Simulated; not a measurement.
GaN:
```yaml
crystal:
  lattice:
    - [0.00000, 2.24918, 2.24918]
    - [2.24918, 0.00000, 2.24918]
    - [2.24918, 2.24918, 0.00000]
  atoms:
    - { symbol: Ga, position: [0.00000, 0.00000, 0.00000] }
    - { symbol: N, position: [0.25000, 0.25000, 0.25000] }
```

This is the PBEsol-relaxed structure.

Problem. All from plane-wave PAW PBEsol, unless another level is named. Predict the largest static χ(2) component.

Solution. 9.4 pm/V.

Problem. Predict the Born charges (a third of the trace).

Solution. Ga +2.66, N -2.66 e.

Problem. And the electronic dielectric constant ε∞ (DFPT)?

Solution. 6.00.

Space group F-43m (zinc blende). Symmetry was held in the PBEsol relaxation. Scalar-relativistic: spin–orbit coupling is off unless named, which matters more the heavier the elements.

Potentials: the earlier of the program's two PAW sets. The files were generated under PBE; for other functionals the program regenerates the frozen cores, and for LDA and PBEsol the local potential too.
